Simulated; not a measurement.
ZnSnO$_{3}$ in space group R3c (No. 161; Zn on 6a, Sn on 6a, O on 18b) under volume change, plane-wave PAW PBEsol, shape and atoms relaxed at each volume.

```csv
V (Å³/atom),E − E(relaxed) (meV/atom),P (GPa),gap on the k-mesh (eV)
10.254,60.7,20.78,1.80
10.592,___,___,___
10.930,___,___,___
11.268,0.0,0.00,1.25
11.606,5.5,-5.02,1.06
11.944,20.6,-9.28,0.88
12.282,44.1,-12.82,0.71
```

### Question
Fill in the missing entries.

### Answer

- 10.930, E − E(relaxed) (meV/atom): 6.1
- 10.930, P (GPa): 5.89
- 10.930, gap on the k-mesh (eV): 1.43
- 10.592, E − E(relaxed) (meV/atom): 25.6
- 10.592, P (GPa): 12.77
- 10.592, gap on the k-mesh (eV): 1.62

### Question
What does a third-order Birch–Murnaghan fit give for V₀, B₀ and B′?

### Answer
V₀ = 11.27 Å³/atom, B₀ = 180 GPa, B′ = 4.3.

### Question
How does the gap respond to pressure near equilibrium?

### Answer
dE_g/d ln V ≈ -6.1 eV, so dE_g/dP = −(dE_g/d ln V)/B₀ ≈ 34 meV/GPa (for the gap sampled on this mesh).

The PBEsol relaxation kept the symmetry of its start. Scalar-relativistic: spin–orbit coupling is off unless named, which matters more the heavier the elements.

Potentials: the later of the program's two PAW sets.
